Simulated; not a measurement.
# Settings compared: SrTeWO$_{6}$

input.yaml:

```yaml
crystal:
  lattice:
    - [2.546482, 4.410636, 0.0]
    - [-2.546482, 4.410636, 0.0]
    - [0.0, 0.0, 5.433067]
  atoms:
    - { symbol: Sr, position: [0.0, 0.0, 0.0] }
    - { symbol: O, position: [0.38, 0.625, 0.3111] }
    - { symbol: O, position: [0.995, 0.38, 0.3111] }
    - { symbol: O, position: [0.625, 0.995, 0.3111] }
    - { symbol: O, position: [0.995, 0.625, 0.6889] }
    - { symbol: O, position: [0.625, 0.38, 0.6889] }
    - { symbol: O, position: [0.38, 0.995, 0.6889] }
    - { symbol: W, position: [0.6667, 0.6666, 0.5] }
    - { symbol: Te, position: [0.3333, 0.3334, 0.5] }
  symmetry: { tolerance: 0.0003 }
kpoints:
  mp_grid: { grid: [4, 4, 4], shift: [0, 0, 0] }
magnetization:
  spin_polarized: false
scf:
  occupations: { method: cold, width: 0.0656 }
hamiltonian:
  pseudopotentials: { kind: paw }
  xc: r2scan
basis:
  ecutwfc: 500
output:
  forces: true
  stress: true
  eigenvalues: true
```

Launch command:

```bash
dft run input.yaml --threads 1 --pin off --max-ram 2560MiB --backend cpu --events-out ev --progress --plain --runs-dir out
```

Origin of the cell: a known structure type with other elements, at an estimated volume, so it need not be a known compound.

Output of this run (shortened):

```
Warning: the atoms were moved onto the symmetric positions of the space group found under crystal.symmetry.tolerance 3.0e-4 (fractional; no operation is sought that the atoms, as they stand i […]
Pseudopotentials: kind: paw
Pseudopotential: Sr, paw, valence charge 10, recommended cutoff 500 eV (meta_gga), Sr.paw
Pseudopotential: O, paw, valence charge 6, recommended cutoff 500 eV (meta_gga), O.paw
Pseudopotential: W, paw, valence charge 14, recommended cutoff 500 eV (meta_gga), W.paw
Pseudopotential: Te, paw, valence charge 16, recommended cutoff 500 eV (meta_gga), Te.paw
Functional definition: r2SCAN
  exchange = r2scan_x(k0 = k0, k1 = k1, a1 = a1)
  correlation = r2scan_c
Crystal: 9 atoms, lattice volume = 122.044 Å³
Basis set: ecut = 500 eV, 3115 PW (Γ), exchange–correlation on 160×160×160 points (64 copies of the dense FFT grid, shifted against one another)
[… 16 lines left out …]
Initial density: superposition of atomic densities (neutral atoms: chi_scale 0, normalization atom), corrected by the library's trained network
Functional: x = r2scan, c = r2scan; τ floored in thin density (d = 2e-4 eV/Å³)
SCF iter   1: F=—  HF=-24359.337602 eV  Δρ=1.67e-2  dr2=4.59e-1  dr2_τ=7.30e-1  defer=8
SCF iter   2: F=—  HF=-24359.548721 eV  S|Δr|=    0.00e0  Δρ=7.78e-3  dr2=3.62e-2  dr2_τ=3.07e-2  defer=20
SCF iter   3: F=—  HF=-24359.550867 eV  S|Δr|=    0.00e0  Δρ=4.01e-3  dr2=1.09e-2  dr2_τ=7.45e-4  defer=7
SCF iter   4: F=—  HF=-24359.551710 eV  S|Δr|=    0.00e0  Δρ=1.45e-3  dr2=1.19e-3  dr2_τ=1.46e-4  defer=7
SCF iter   5: F=—  HF=-24359.551807 eV  S|Δr|=    0.00e0  Δρ=2.53e-4  dr2=9.14e-5  dr2_τ=6.11e-6  defer=7
SCF iter   6: F=—  HF=-24359.551822 eV  S|Δr|=    0.00e0  Δρ=6.34e-5  dr2=8.35e-6  dr2_τ=3.74e-7  defer=7
SCF iter   7: F=—  HF=-24359.551824 eV  S|Δr|=    0.00e0  Δρ=1.34e-5  dr2=3.17e-7  dr2_τ=1.32e-8  defer=7
SCF iter   8: F=-24359.551824 eV  HF=-24359.551824 eV  S|Δr|=    0.00e0  Δρ=2.90e-6  dr2=1.79e-8  dr2_τ=1.29e-9
SCF 1 converged in 8 iterations: F = -24359.551824 eV  dr2 = 1.79e-8
SCF converged after 8 iterations
Stability not checked: this state was not tested for a lower state beside it, because cold or Methfessel-Paxton smearing, or corrected tetrahedra, fill the levels in a way that the test cannot read (fill_not_monotonic; […]
Free energy (F): -24359.551824 eV
Harris-Foulkes:  -24359.551824 eV  (|F-HF|=1.65e-9)
Internal energy: -24359.551824 eV  (E = F + TS)
E sigma→0 (E₀):  -24359.551824 eV
Fermi energy:    12.095265 eV
--- Per-component energies (eV) ---
  E_band       = -647.607777
  E_kinetic    = 1970.379085
  E_local      = -6508.695899  (includes V_loc(G=0)·N_el)
  E_nonlocal   = 178.462704
  E_hartree    = 2815.492612
  E_xc         = -976.588118
  E_vxc        = -1195.913871  (∫ρ·V_xc dr)
  E_paw        = -16961.090413  (= ΣΔE_a)
  E_vpaw       = -794.242752  (= ΣTr[D̂ρ^β])
  E_aug_tail   = 0.006434  (compensation charges beyond the density's cutoff)
  E_vtau       = 71.411279  (kinetic-family band-sum trace: ∫τ·v_τ [+ j·A + Jᵃ·Aᵃ] dr)
  E_ewald      = -4876.877453
  E_core_change = -0.640775  (= ΣΔE_core)
  E_smearing   = 0.000000  (= −TS)
  Σ components = -24359.551824   (vs F -24359.551824, Δ=0.00e0)
--- Forces (eV/Å), atoms counted from 1 ---
[… 4 lines left out …]
  atom   5  O     -1.163229     1.521860     3.068062
  atom   6  O      1.899584     0.246456     3.068062
  atom   7  O     -0.736354    -1.768316     3.068062
  atom   8  W      0.000000    -0.000000    -0.000000
  atom   9  Te     0.000000    -0.000000    -0.000000
  max |Σ_I F_I| component: 3.66e-16 eV/Å
--- Stress (GPa, compression-positive) ---
       35.763566       0.000000       0.000000
        0.000000      35.763566       0.000000
        0.000000       0.000000      22.473825
  P = ⅓ Tr σ = 31.3337 GPa (313.337 kbar)
```

The same input was run again with these changes:

1. `total_charge` default → -1; `scf.lower_state_search` default → "off"
2. `hamiltonian.pseudopotentials` { kind: paw } → { kind: paw, source: jth }
3. `kpoints.mp_grid.grid` [4, 4, 4] → [3, 3, 3]
4. `scf.convergence.dr2_threshold` default → 1.0e-14; `scf.max_iter` default → 100

| run | end | SCF iterations | P (GPa) | max force component (eV/Å) | moment (μB) | ΔE(σ→0) (meV/atom) |
| --- | --- | --- | --- | --- | --- | --- |
| base | converged | 8 | 31.33 | 3.068 | – | 0 |
| 1 | converged | 11 | – | 3.914 | – | – |
| 2 | converged | 9 | 37.28 | 3.694 | – | – |
| 3 | converged | 8 | 31.36 | 3.064 | – | 0.47 |
| 4 | converged | 13 | 31.33 | 3.068 | – | 0.00 |

Energies are compared only where functional, datasets, charge and starting cell are the same.

Caveats of the base run: no spin-orbit coupling, though heavy elements are present; the given cell is far from equilibrium, with atoms too close or a volume far off.

Run 1: charged cell with a uniform background, whose pressure depends on convention; no moments, though an odd count or open d shells may carry them; the k mesh is coarse if the cell is a metal.
Run 2: the cutoff lies below the datasets' advice.

The base run took 19 s on 1 thread of Arm Neoverse V1, with other jobs on the host, peak memory 0.62 GiB, from the program's own first density.
